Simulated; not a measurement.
HfO2 (rutile, P4_2/mnm) at seven volumes, r²SCAN in a plane-wave PAW code, shape and atoms relaxed at each. One row is withheld.

```csv
V (Å³/atom),P (GPa),gap on the k-mesh (eV)
11.433,?,?
11.810,15.85,4.76
12.186,7.30,4.64
12.563,0.00,4.53
12.940,-6.20,4.43
13.317,-11.41,4.36
13.694,-15.77,4.30
```

### Question
Fit the shown pressures and predict the withheld one.

### Answer
P = (3/2)B₀(x^(7/2) − x^(5/2))[1 + (3/4)(B′ − 4)(x − 1)] with x = (V₀/V)^(2/3). Least squares on the six rows gives V₀ = 12.562 Å³/atom, B₀ = 223 GPa, B′ = 4.59. At V = 11.433, x = 1.0648 and P = 26.08 GPa. The run itself gave 25.86 GPa.

### Question
Do the same for the gap.

### Answer
A parabola in y = ln(V/V₀) gives E_g = 4.53 + (-3.3)y + (8)y² eV; at y = -0.0942 that is 4.91 eV. The run gave 4.90 eV.

The first step of the workflow began from a Materials Project structure, measured or hypothetical; the Crystallography Open Database copy checked does not list it. It is not the phase usual at ambient conditions (monoclinic, space group No. 14). Symmetry was held in the r²SCAN relaxation; whether a distortion lowers the energy is not shown. The run is not spin-polarised. Scalar-relativistic: spin–orbit coupling is off unless named, which matters more the heavier the elements.

Potentials: the later of the program's two PAW sets.
